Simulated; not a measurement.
Given:

GdCu:
```
CELL_PARAMETERS angstrom
      3.48839     0.00000     0.00000
      0.00000     3.48839     0.00000
      0.00000     0.00000     3.48839
ATOMIC_POSITIONS crystal
  Gd 0.50000 0.50000 0.50000
  Cu 0.00000 0.00000 0.00000
```
Starting moments (μB, in the order of the atoms Gd Cu): 7.3 0.0.

This is the r²SCAN-relaxed structure.

All from r²SCAN (plane waves, PAW), unless another level is named. Give the density of states at the Fermi level.

0.73 states/eV per atom (mean over ±0.08 eV).

What about the formation energy from the elements (no fitted shifts)?

-14 kJ/mol of atoms.

Space group Pm-3m (CsCl type). The workflow started from an entry of the Crystallography Open Database (COD). Its standing as an ambient phase is unchecked. The cell was relaxed with r²SCAN under the symmetry of its start; whether a distortion lowers the energy is not shown. Magnetic state: ferromagnetic, the only order run, not a proven ground state. The 4f shell is in the valence, and the state reached may lie above the lowest one. Other orbital occupations within this spin state were not tried. No Hubbard U is applied. The references are the lowest solids computed at this level, not always the standard phases. Scalar-relativistic: spin–orbit coupling is off unless named, which matters more the heavier the elements.

Potentials: the later of the program's two PAW sets.
